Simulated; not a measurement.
Input:

SnTe:
```yaml
crystal:
  lattice:
    - [0.00000, 3.18712, 3.18712]
    - [3.18712, 0.00000, 3.18712]
    - [3.18712, 3.18712, 0.00000]
  atoms:
    - { symbol: Te, position: [0.00000, 0.00000, 0.00000] }
    - { symbol: Sn, position: [0.50000, 0.50000, 0.50000] }
```

This is the r²SCAN-relaxed structure.

Problem. All from DFT-r²SCAN with PAW potentials, unless another level is named. Estimate the Bader charges.

Solution. Te -0.70, Sn +0.70 e.

Space group Fm-3m (rock salt). The r²SCAN relaxation kept the symmetry of its start. Scalar-relativistic: spin–orbit coupling is off unless named, which matters more the heavier the elements.

Potentials: the later of the program's two PAW sets.
